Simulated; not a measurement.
Crystals of one structure type (fcc (Cu type)), relaxed and computed with plane-wave PAW r²SCAN.

```json
[
 {"crystal": "Li", "a (Å)": "4.377", "spin order and moments (μB)": "not spin-polarised"},
 {"crystal": "Ni", "a (Å)": "3.479", "spin order and moments (μB)": "ferromagnetic; net 0.75 per atom; largest site about 0.8"},
 {"crystal": "Sr", "a (Å)": "6.099", "spin order and moments (μB)": "not spin-polarised"},
 {"crystal": "Pd", "a (Å)": "3.907", "spin order and moments (μB)": "not spin-polarised"},
 {"crystal": "Ag", "a (Å)": "4.104", "spin order and moments (μB)": "not spin-polarised"},
 {"crystal": "Cs", "a (Å)": "7.912", "spin order and moments (μB)": "not spin-polarised"},
 {"crystal": "Pt", "a (Å)": "3.940", "spin order and moments (μB)": "not spin-polarised"},
 {"crystal": "Pb", "a (Å)": "(withheld)", "spin order and moments (μB)": "not spin-polarised"}
]
```

Problem. Complete the blanks.

Solution. 
- Pb, a (Å): 4.996

Spin orders computed, not proven ground states: Ni, fcc (Cu type) ferromagnetic. Not the usual ambient phase: Li, fcc (Cu type); Cs, fcc (Cu type). All cells were relaxed under the symmetry of their starts (and spin orders); stability against distortions was not tested throughout. Rows with no word on spin ran without spin polarisation. Spin–orbit coupling is left out wherever it is not named.

Potentials: the later of the program's two PAW sets.
